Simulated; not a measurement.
Values for one crystal, relaxed and computed with DFT-PBEsol with PAW potentials; other levels are named.

| Quantity | Value |
|---|---|
| Volume per atom | 37.00 Å³ |
| Electronic character | metallic (no gap) |
| Mechanical stability | unstable (C has a negative eigenvalue) |
| Pressure derivative B′ | 2.9 |
| Bulk modulus (Birch–Murnaghan fit) | 319 kbar |
| Zone-centre stability | no imaginary mode at Γ |
| Elastic constants (relaxed ions, GPa) | C11 = 29.3, C12 = 32.8, C44 = -13.1 |

Task: Which compound is it?
(A) GeSe2, P2_1/c (Ge on 4e, Se on 4e, Se on 4e)
(B) SnGe3, P-4m2 (Ge on 2g, Ge on 1a, Sn on 1c)
(C) SiSn, CsCl type
(D) SnSe, zinc blende

Result: D, SnSe, zinc blende

Space group F-43m (zinc blende). The start of the workflow was typed in or built on a structure type; neither database checked (COD, Materials Project) lists it. It is not the phase usual at ambient conditions (space group No. 62). Symmetry was held in the PBEsol relaxation. As this level gives no gap, shear constants depend on the k-mesh and smearing (Fermi–Dirac, 0.1 eV here). Spin–orbit coupling is left out wherever it is not named.

Potentials: the earlier of the program's two PAW sets. The files were generated under PBE; for other functionals the program regenerates the frozen cores, and for LDA and PBEsol the local potential too.
